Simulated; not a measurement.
Si:
```
CELL_PARAMETERS angstrom
      3.85192     0.00000     0.00000
     -1.92596     3.33586     0.00000
      0.00000     0.00000     6.36474
ATOMIC_POSITIONS crystal
  Si 0.33333 0.66667 0.06292
  Si 0.66667 0.33333 0.93708
  Si 0.66667 0.33333 0.56292
  Si 0.33333 0.66667 0.43708
```

Relaxed with PBE (plane waves, PAW). Indices refer to the conventional cell of P6_3/mmc, a = b = 3.8519 Å, c = 6.3647 Å, α = β = 90.00°, γ = 120.00°.

Q: Simulate the powder diffraction pattern (Co Kα, λ = 1.79026 Å; lines above 1 %) up to 2θ = 90°.

A: Simulated powder pattern, Co Kα, λ = 1.79026 Å (kinematic, ideal powder, no thermal factors, no anomalous dispersion; the 30 strongest lines at most, above 1 %, up to 2θ = 90°):

```tsv
2θ (°)	d (Å)	I/Imax (%)	hkl
31.13	3.336	100	(1 0 -1 0)
32.67	3.182	57	(0002)
35.27	2.955	62	(1 0 -1 1)
45.75	2.303	32	(1 0 -1 2)
55.39	1.926	73	(1 1 -2 0)
60.00	1.790	74	(1 0 -1 3)
64.91	1.668	11	(2 0 -2 0)
65.81	1.648	43	(1 1 -2 2)
67.39	1.613	9.1	(2 0 -2 1)
74.59	1.477	7.6	(2 0 -2 2)
86.10	1.311	29	(2 0 -2 3)
```

The first step of the workflow began from a Materials Project structure, measured or hypothetical; the Crystallography Open Database copy checked does not list it. It is not the phase usual at ambient conditions (space group No. 227). Symmetry was held in the PBE relaxation; its stability against distortions is not shown here.

Potentials: the later of the program's two PAW sets.
